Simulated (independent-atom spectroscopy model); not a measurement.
# ScSi₂Cu₂: electron backscattering and penetration

Material: ScSi₂Cu₂, density 5.23 g/cm³ (from a DFT-relaxed cell). Simulated by single-scattering Monte Carlo in a thick homogeneous target (6000 tracks per energy, so values carry statistical noise): Dirac partial-wave elastic cross sections of free atoms and continuous slowing down by the Joy-Luo formula, without straggling or secondary electrons. Tracks are followed down to 3 % of the beam energy or 100 eV, whichever is larger.

Beam tilt 30° from the normal.

| beam (keV) | backscatter coefficient | mean exit energy / beam energy | depth holding 99 % of tracks (nm) | median deposition depth (nm) | radius holding 90 % of exits (nm) |
| --- | --- | --- | --- | --- | --- |
| 5 | 0.30 | 0.67 | 170 | 52 | 99 |
| 20 | 0.31 | 0.68 | 1700 | 520 | 1000 |
| 50 | 0.31 | 0.68 | 7900 | 2500 | 5000 |

Run: 2.1 s of CPU time on 1 thread of Intel(R) Xeon(R) Processor @ 2.60GHz (shared host), peak memory 0.87 GiB.
